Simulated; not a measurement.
Input file for the unnamed code:

Unnamed-code input:
```yaml
crystal:
  lattice:
    - [3.0572217079, 0.0, 0.0]
    - [0.0, 5.1646986648, 0.0]
    - [0.0, 0.0, 5.7428722158]
  atoms:
    - { symbol: Fe, position: [0.5, 0.7498120759, 0.7978307901], spin: 1.19 }
    - { symbol: Fe, position: [0.0, 0.2501879241, 0.2978307901], spin: 1.19 }
    - { symbol: Fe, position: [0.5, 0.2498120757, 0.70216921], spin: -1.19 }
    - { symbol: Fe, position: [0.0, 0.7501879243, 0.20216921], spin: -1.19 }
    - { symbol: P, position: [0.5, 0.5576219713, 0.4318345544], spin: 0.0 }
    - { symbol: P, position: [0.0, 0.4423780287, 0.9318345544], spin: 0.0 }
    - { symbol: P, position: [0.5, 0.0576219714, 0.0681654455], spin: 0.0 }
    - { symbol: P, position: [0.0, 0.9423780286, 0.5681654455], spin: 0.0 }
kpoints:
  mp_grid: { grid: [13, 8, 7] }
  band_path:
    path:
      - [[0.0, 0.0, 0.0], [0.5, 0.0, 0.0], [0.5, 0.5, 0.0], [0.0, 0.5, 0.0], [0.0, 0.0, 0.0], [0.0, 0.0, 0.5], [0.5, 0.0, 0.5], [0.5, 0.5, 0.5], [0.0, 0.5, 0.5], [0.0, 0.0, 0.5]]  # Γ-X-S-Y-Γ-Z-U-R-T-Z
      - [[0.5, 0.0, 0.0], [0.5, 0.0, 0.5]]  # X-U
      - [[0.0, 0.5, 0.0], [0.0, 0.5, 0.5]]  # Y-T
      - [[0.5, 0.5, 0.0], [0.5, 0.5, 0.5]]  # S-R
    npoints: 9
hamiltonian:
  xc: r2scan
  pseudopotentials: { kind: paw }
magnetization: { spin_polarized: true }
scf:
  n_extra_bands: 19
  convergence: { dr2_threshold: 0.0000000001 }
  occupations: { method: gaussian, width: 0.05 }
checkpoint: { write: metal.run }
output:
  forces: true
  stress: true
  eigenvalues: true
  cutoff_correction: 700 eV
  dos:
    e_range: [-15.0, 12.0]
    de: 0.05
    nscf_kmesh: { grid: [20, 12, 11] }
    projected: { site_lists: { cell: [Fe, P] } }
```

Output (shortened):

```
Pseudopotentials: kind: paw
Pseudopotential: Fe, paw, valence charge 16
Pseudopotential: P, paw, valence charge 5
Functional definition: r2SCAN
Crystal: 8 atoms, lattice volume = 90.678 Å³
Basis set: ecut = 500 eV, 2317 PW (Γ), exchange–correlation on 96×160×180 points (64 copies of the dense FFT grid, shifted against one another)
Bands: 61, of which v1, the nominal top of the filled ones, is band 42 counted from 1 (41 counted from 0)
Symmetry: 4 space group operations
Space group: Pmn21 (ITA 31), of the structure as read, at distance tolerance 4.5e-5 Å
k-points: 140 of 728 (time reversal used)
PAW frozen core: Fe, regenerated for the run's functional
PAW frozen core: P, regenerated for the run's functional
Initial density: superposition of atomic densities (chi_scale 0.1, normalization cell)
Starting moments: Σ|m| = 4.76 μB on 4 of 8 sites
Starting magnetic order: antiferromagnet; an inversion exchanges its spin sublattices: spin-degenerate at every k-point
Initial wavefunctions: pseudopotential atomic-orbital guess
Eigensolver: davidson
Functional: x = r2scan, c = r2scan; τ floored in thin density (d = 2e-4 eV/Å³)
SCF iter   1: F=—  HF=-20978.912671 eV  |F-HF|=—  |Δ(HF+E_count)|=         —  Δρ=5.49e-2 (↑5.49e-2 ↓5.49e-2)  dr2=5.71e0  dr2_τ=5.83e-2  dr2_m=2.83e-1  M= 0.000 μB ∫|m|=5.039 μB  β_m=0.30  ethr=3.10e-3  ⟨swp⟩=5.9  Hψ=70305  notcnv=0  defer=647
Mixer restart at iter 1: flushing history
all-band conjugate gradients solve this SCF's bands
preconditioner: auto → Kerker (q_TF=auto, 2.694 Å⁻¹)
spin=Collinear: Kerker preconditioning applied to the charge; magnetization (m = ρ↑ − ρ↓) channel mixes plain (no charge-response kernel on spin).
SCF iter   2: F=—  HF=-20977.844285 eV  |F-HF|=—  |Δ(HF+E_count)|=    1.07e0  Δρ=2.63e-2 (↑2.63e-2 ↓2.63e-2)  dr2=9.06e-1  dr2_τ=2.06e-2  dr2_m=2.30e-1  M= 0.000 μB ∫|m|=5.168 μB  β_m=0.30  ethr=3.10e-3  ⟨swp⟩=3.2  Hψ=28629  notcnv=0  defer=3478  κ⁻¹=1.0e0(r=1)
SCF iter   3: F=—  HF=-20979.957042 eV  |F-HF|=—  |Δ(HF+E_count)|=    2.11e0  Δρ=2.17e-2 (↑2.17e-2 ↓2.17e-2)  dr2=1.02e0  dr2_τ=6.26e-3  dr2_m=1.36e-1  M= 0.000 μB ∫|m|=5.206 μB  β_m=0.30  ethr=1.08e-3  ⟨swp⟩=2.0  Hψ=18896  notcnv=0  defer=3478  κ⁻¹=1.1e-2(r=2)
SCF iter   4: F=—  HF=-20982.674540 eV  |F-HF|=—  |Δ(HF+E_count)|=    2.72e0  Δρ=1.45e-2 (↑1.45e-2 ↓1.45e-2)  dr2=6.94e-1  dr2_τ=2.35e-3  dr2_m=4.20e-2  M= 0.000 μB ∫|m|=5.232 μB  β_m=0.30  ethr=1.08e-3  ⟨swp⟩=3.0  Hψ=25183  notcnv=0  defer=3478  κ⁻¹=5.4e-3(r=3)
SCF iter   5: F=—  HF=-20983.758032 eV  |F-HF|=—  |Δ(HF+E_count)|=    1.08e0  Δρ=7.03e-3 (↑7.03e-3 ↓7.03e-3)  dr2=1.61e-1  dr2_τ=1.76e-3  dr2_m=8.80e-3  M=0.000 μB ∫|m|=5.265 μB  β_m=0.30  ethr=8.27e-4  ⟨swp⟩=3.5  Hψ=32976  notcnv=0  defer=3464  κ⁻¹=9.0e-4(r=4)
SCF iter   6: F=—  HF=-20983.793515 eV  |F-HF|=—  |Δ(HF+E_count)|=         —  Δρ=3.72e-3 (↑3.72e-3 ↓3.71e-3)  dr2=3.90e-2  dr2_τ=3.38e-4  dr2_m=2.27e-4  M=0.000 μB ∫|m|=5.283 μB  β_m=0.30  ethr=1.92e-4  ⟨swp⟩=3.0  Hψ=29722  notcnv=0  defer=3464
Mixer restart at iter 6: flushing history
SCF iter   7: F=—  HF=-20983.811446 eV  |F-HF|=—  |Δ(HF+E_count)|=   1.79e-2  Δρ=3.75e-3 (↑3.75e-3 ↓3.74e-3)  dr2=4.20e-2  dr2_τ=2.75e-4  dr2_m=2.60e-4  M=0.000 μB ∫|m|=5.293 μB  β_m=0.30  ethr=4.65e-5  ⟨swp⟩=1.0  Hψ=17080  notcnv=0  defer=3464  κ⁻¹=1.0e0(r=1)…
SCF iter   8: F=—  HF=-20983.781051 eV  |F-HF|=—  |Δ(HF+E_count)|=   3.04e-2  Δρ=5.11e-3 (↑5.11e-3 ↓5.11e-3)  dr2=7.33e-2  dr2_τ=4.99e-4  dr2_m=1.87e-4  M=0.000 μB ∫|m|=5.273 μB  β_m=0.30  ethr=4.65e-5  ⟨swp⟩=2.0  Hψ=18920  notcnv=0  defer=3464  κ⁻¹=1.3e-1(r=2)
SCF iter  22: F=-20983.824468 eV  HF=-20983.824468 eV  |F-HF|=1.46e-11  |Δ(HF+E_count)|=  1.09e-11  Δρ=4.48e-8 (↑4.42e-8 ↓4.48e-8)  dr2=5.73e-12  dr2_τ=1.15e-13  dr2_m=1.44e-13  M= 0.000 μB ∫|m|=5.358 μB  ethr=1.00e-12  ⟨swp⟩=9.0  Hψ=81637  notcnv=0
SCF 1 converged in 22 iterations: F = -20983.824468 eV  dr2 = 5.73e-12
Stability not checked (another_mixer)
NSCF: frozen V_eff on 112 k-points
NSCF: frozen V_eff on 462 k-points
SCF converged after 22 iterations
Magnetization:  0.0000 μB (42.0000 up, 42.0000 down)
Absolute magnetization: 5.3575 μB (∫|ρ↑−ρ↓|, with the PAW one-centre terms)
Spin contamination: 1.7944 ħ² per cell (⟨S²⟩ above its minimum at these occupations)
Per-site moments (μB) at R_I (Å): [(1.1740195966539235, 0.9165986151662396), (1.1740195966539237, 0.9165986151662397), (-1.174019597729047, 0.9165986156496825), (-1.1740195977290466, 0.9165986156496829), (0.002104415208154719, 0.9165986156496825), (0.002104415208155227, 0.9165986156496829), (-0.002104414553395207, 0.9165986151662396), (-0.0021044145533951554, 0.9165986151662397)]
Free energy (F): -20983.824468 eV
Harris-Foulkes:  -20983.824468 eV  (|F-HF|=1.46e-11)
Internal energy: -20983.823453 eV  (E = F + TS)
E sigma→0 (E₀):  -20983.823960 eV
Entropy (-TS):   -0.001015 eV (-0.127 meV/atom)
Estimated correction to a cutoff of 700 eV: -0.011133 eV
Fermi energy:    16.651662 eV
--- Per-component energies (eV) ---
  E_band       = -881.457424
  E_kinetic    = 1727.038401
  E_local      = -10453.628721  (includes V_loc(G=0)·N_el)
  E_nonlocal   = 999.248967
  E_hartree    = 4521.935935
  E_xc         = -702.193895
  E_vxc        = -957.453599  (∫ρ·V_xc dr)
  E_paw        = -7809.351020  (= ΣΔE_a)
  E_vpaw       = -1302.677746  (= ΣTr[D̂ρ^β])
  E_aug_tail   = 0.001058  (compensation charges beyond the density's cutoff)
  E_vtau       = 62.142609  (kinetic-family band-sum trace: ∫τ·v_τ [+ j·A + Jᵃ·Aᵃ] dr)
  E_ewald      = -9265.352910
  E_core_change = -1.521268  (= ΣΔE_core)
  E_smearing   = -0.001015  (= −TS)
  E_closure    =  0.000000  (closes the sum)
  Σ components = -20983.824468   (vs F -20983.824468, Δ=0.00e0)
  [band-id]    e_kinetic+e_local+e_nonlocal+2·e_hartree+e_vxc+e_vpaw+e_augmentation_tail+e_vtau = -881.457161   (vs E_band -881.457424, Δ=2.63e-4)
--- Forces (eV/Å), atoms counted from 1 ---
  atom   1  Fe     0.00000000     0.00035151     0.00017687
  atom   2  Fe     0.00000000    -0.00035151     0.00017687
  atom   3  Fe     0.00000000     0.00035154    -0.00017688
  atom   4  Fe     0.00000000    -0.00035154    -0.00017688
  atom   5  P      0.00000000    -0.00099872     0.00101373
  atom   6  P      0.00000000     0.00099872     0.00101373
  atom   7  P      0.00000000    -0.00099871    -0.00101371
  atom   8  P      0.00000000     0.00099871    -0.00101371
  max |Σ_I F_I| component: 9.42e-9 eV/Å
--- Stress (GPa, compression-positive) ---
        0.019152       0.000000       0.000000
        0.000000       0.011242       0.000000
        0.000000       0.000000       0.002197
  P = ⅓ Tr σ = 0.0109 GPa (0.109 kbar)
  The stress holds the Pulay correction. Without it, at fixed plane waves, as pw.x and ABINIT print it: P = -0.1084 GPa
  The stress includes an estimate of the error left by incomplete SCF convergence (largest component -0.0001 GPa).
--- Band table (eV; the first three rows and the last of 280) ---
  k-point 0 ↑: bands = ["-74.3584", "-74.3584", "-72.5366", "-72.5365", "-39.1804", "-39.1802", "-39.1387", "-39.1384", "-38.9918", "-38.9916", "-37.3956", "-37.3946", "-37.3259", "-37.3259", "-37.2064", "-37.2064", "0.7572", "3.3280", "5.3257", "5.3848", "8.6343", "8.7173", "10.9185", "11.4734", "11.6817", "12.6485", "12.8491", "12.9486", "12.9597", "13.5245", "14.0178", "14.0841", "14.5729", "14.7429", "14.8772", "15.3930", "15.6172", "15.6868", "15.7402", "15.9669", "15.9868", "16.2990", "16.3964", "17.6839", "18.7163", "18.7324", "19.8108", "19.9656", "20.1511", "20.5652", "21.4357", "22.5351", "22.8174", "23.8226", "24.0069", "25.3785", "25.5419", "25.9598", "26.2287", "26.4833", "27.6872"]
  k-point 1 ↑: bands = ["-74.3584", "-74.3584", "-72.5366", "-72.5365", "-39.1804", "-39.1802", "-39.1387", "-39.1384", "-38.9918", "-38.9916", "-37.3955", "-37.3946", "-37.3259", "-37.3259", "-37.2064", "-37.2064", "0.8411", "3.0942", "5.4099", "5.4280", "8.3325", "9.3039", "10.4900", "11.5191", "11.8439", "12.6856", "12.9157", "12.9750", "13.0081", "13.5578", "13.9198", "14.1206", "14.5187", "14.6742", "14.9020", "15.2788", "15.4167", "15.6182", "15.6477", "15.9651", "16.1542", "16.2432", "16.6584", "17.7271", "18.6625", "18.7631", "19.7435", "20.0069", "20.0385", "20.7904", "21.1905", "22.4768", "22.9866", "23.8121", "24.1576", "25.1765", "25.3989", "25.9555", "26.7032", "26.8348", "27.0588"]
  k-point 2 ↑: bands = ["-74.3584", "-74.3584", "-72.5366", "-72.5365", "-39.1804", "-39.1802", "-39.1386", "-39.1384", "-38.9917", "-38.9916", "-37.3955", "-37.3948", "-37.3259", "-37.3259", "-37.2064", "-37.2064", "1.0881", "2.5741", "5.4778", "5.5766", "8.2967", "9.7699", "10.1586", "11.6642", "11.8606", "12.7859", "13.0033", "13.0933", "13.1448", "13.3867", "13.7684", "14.1984", "14.3931", "14.4811", "14.9331", "14.9496", "15.4011", "15.4212", "15.5735", "16.0006", "16.1227", "16.1641", "17.2877", "17.8424", "18.4692", "18.9040", "19.2825", "19.9642", "20.4462", "20.7512", "21.2064", "22.3029", "23.1923", "23.7856", "24.5075", "24.8848", "25.1108", "25.5250", "26.4843", "27.1721", "27.2105"]
  k-point 139 ↓: bands = ["-74.3565", "-74.3565", "-72.5346", "-72.5346", "-39.2118", "-39.2118", "-39.1334", "-39.1333", "-38.9878", "-38.9877", "-37.3921", "-37.3921", "-37.3255", "-37.3254", "-37.2414", "-37.2414", "4.7743", "4.7848", "5.2922", "5.3066", "8.7377", "8.7550", "9.1790", "9.1902", "12.2552", "12.2957", "12.4570", "12.5326", "12.8035", "12.8341", "13.1098", "13.1215", "14.4263", "14.4308", "14.6218", "14.6319", "15.2292", "15.2424", "15.9210", "15.9316", "16.1658", "16.1683", "17.9140", "17.9189", "18.6580", "18.6972", "19.0214", "19.1068", "20.0654", "20.1525", "20.4687", "20.5068", "22.4860", "22.5585", "22.7762", "22.8299", "23.9466", "24.0050", "24.5483", "24.5869", "28.3003"]
  band table: 61 of 61 bands, residual norms ≤ 1.0e-3 eV
```

Cost: around 40 core-minutes (rough) on shared cores.

Space group Pnma. The workflow started from an entry of the Crystallography Open Database (COD), which files this formula under 2 space groups. Whether it is the stable phase at ambient conditions was not checked. The r²SCAN relaxation kept the symmetry of its start, as lowered by the spin order; whether a distortion lowers the energy is not shown. Spin order of the final state: antiferromagnetic, chosen from 3 collinear starts compared on coarse meshes (ties went to the first, and starts can fall back to one state), not a proven ground state. Other orbital occupations within this spin state were not tried. For itinerant 3d metals, meta-GGAs of the SCAN family and hybrids are commonly reported to give too large moments. Point labels and valley counts follow the cell and symmetry of the run, lower than the named group.

Potentials: the later of the program's two PAW sets.

The unnamed code is a plane-wave DFT program.
